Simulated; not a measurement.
## What settings do to one calculation: V started on a Si site in 1T monolayer SiS2, 12 atoms, charge 0

unnamed code (PAW, plane waves), atoms fixed. The base input:

```yaml
crystal:
  lattice:
    - [6.528570, 0.000000, 0.000000]
    - [-3.264284, 5.653906, 0.000000]
    - [0.000000, 0.000000, 18.000000]
  atoms:
    - { symbol: Si, position: [0.012908, 0.012207, 0.500640] }
    - { symbol: Si, position: [0.007394, 0.506638, 0.504772] }
    - { symbol: Si, position: [0.494368, 0.008152, 0.495889] }
    - { symbol: V, position: [0.499685, 0.491678, 0.496122], spin: 3 }
    - { symbol: S, position: [0.176783, 0.326689, 0.573073] }
    - { symbol: S, position: [0.176759, 0.840444, 0.573351] }
    - { symbol: S, position: [0.669931, 0.337357, 0.574500] }
    - { symbol: S, position: [0.658550, 0.816908, 0.575036] }
    - { symbol: S, position: [0.335728, 0.169039, 0.428297] }
    - { symbol: S, position: [0.324929, 0.669271, 0.427150] }
    - { symbol: S, position: [0.837672, 0.174403, 0.426105] }
    - { symbol: S, position: [0.837430, 0.681645, 0.421137] }
kpoints:
  mp_grid: { grid: [2, 2, 1] }
hamiltonian:
  xc: pbesol
magnetization:
  spin_polarized: true
scf:
  occupations: { method: fermi_dirac, width: 0.01 }
output:
  forces: true
  eigenvalues: true
  stress: true
  populations: true
```

Command:

```sh
dft run in.yaml --threads 7 --pin off --max-ram 13300MiB --runs-dir r --events-out ev --progress --plain
```

It converged in 13 iterations and 5.7 s of wall time on 7 threads of a Neoverse-V2 processor, on a host shared with other runs; peak host memory 1.7 GiB; largest force component 2.36 eV/Å, pressure 0.76 GPa. The cutoff was the default, 420 eV. The base isn't a converged reference: it has few k points, and its atoms are unrelaxed. Each run below changes the keys shown and caps the iterations.

| run | changed | ending | iterations | free energy less the base (meV per atom) | rms change of forces (eV/Å) | change of pressure (GPa) | wall time (s, shared host) |
| --- | --- | --- | --- | --- | --- | --- | --- |
| 1 | n_extra_bands 60, accuracy high, max_iter 70, k points the single k point (½, ½, ½) | converged | 12 | -167.5 | 0.688 | -0.40 | 3 CPU |
| 2 | xc_grid 2 (2 is the default), max_iter 50, k points a 3×3×3 mesh centred on Γ | converged | 13 | -27.5 | 0.166 | -0.12 | 21 CPU |
| 3 | max_iter 9 | not converged | – | – | – | – | – |
| 4 | accuracy low (cutoff and grids as in the base), max_iter 50 | converged | 13 | 0.0 | 0.000 | 0.00 | 4.3 CPU |
| 5 | ecutwfc 480 eV, max_iter 100 | converged | 13 | -0.2 | 0.000 | 0.00 | 5.4 CPU |
| 6 | n_extra_bands 4, dr2_threshold 1e-05, max_iter 50 | converged | 10 | 0.0 | 0.000 | 0.00 | 3.5 CPU |
| 7 | dr2_threshold 0.0001, max_iter 50, k points the Γ point alone | converged | 10 | 564.1 | 1.052 | 1.48 | 1.8 CPU |
| 8 | xc_grid 3 (2 is the default), max_iter 90, k points a 2×2×2 mesh shifted by half a step | converged | 15 | -35.6 | 0.279 | -0.14 | 8.9 CPU |
| 9 | xc pbe, n_extra_bands 4, initial_magnetization 4, max_iter 70 | converged | 12 | other zero | 0.203 | 0.95 | 3.8 CPU |
| 10 | dr2_threshold 0.0001, initial_magnetization 4, mixing beta 1.5, max_iter 50 | refused | – | – | – | – | – |

«Other zero»: another functional, charge or dispersion term moves the zero of energy, so the difference says nothing of accuracy.

Q: Which changes leave the result alone, and which of the same physical model moves the forces most?

A: The forces move by under 0.002 eV/Å in runs 4, 5, 6. Run 7 (dr2_threshold 0.0001, max_iter 50, k points the Γ point alone) moves them most among the runs with the same functional, charge and dispersion term, by 1.052 eV/Å.

Q: Why did some runs give no result?

A: - run 3: did not converge after 9 iterations: dr2 = 7.78e-6 (threshold 1.00e-7), under the density mixer `msr1`, which `scf.mixing.algorithm: auto` chose by the deck's other keys (type `scf.mixing.algorithm: msr1` to keep it);
- run 10: invalid value for `scf.mixing.beta`: must be finite and in (0, 1]; got 1.5
